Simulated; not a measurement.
A starting guess for C:

```
CELL_PARAMETERS angstrom
      3.56700     0.00000     0.00000
     -1.78350     3.08911     0.00000
      0.00000     0.00000     3.37800
ATOMIC_POSITIONS crystal
  C  0.23400 0.46800 0.25000
  C  0.53200 0.76600 0.58333
  C  0.23400 0.76600 0.91667
  C  0.76600 0.53200 0.75000
  C  0.46800 0.23400 0.08333
  C  0.76600 0.23400 0.41667
```

Question: What pressure and largest force component does plane-wave PAW PBEsol find here?

Answer: -3.8 GPa and 0.38 eV/Å.

Question: Cell and atoms are relaxed under the start's symmetry. What changes?

Answer: The volume shrinks by 1.2 % and the energy changes by -3 meV/atom; space group P6_122. Structure at the end of this first relaxation, on a coarse k-mesh:
```
CELL_PARAMETERS angstrom
      3.55662     0.00000     0.00000
     -1.77831     3.08012     0.00000
      0.00000     0.00000     3.35744
ATOMIC_POSITIONS crystal
  C  0.23240 0.46480 0.25000
  C  0.53520 0.76760 0.58333
  C  0.23240 0.76760 0.91667
  C  0.76760 0.53520 0.75000
  C  0.46480 0.23240 0.08333
  C  0.76760 0.23240 0.41667
```

The start of the workflow was typed in or built on a structure type; neither database checked (COD, Materials Project) lists it. It is not the phase usual at ambient conditions (space group No. 194, 227). The cell was relaxed with PBEsol under the symmetry of its start; its stability against distortions is not shown here.

Potentials: the later of the program's two PAW sets.
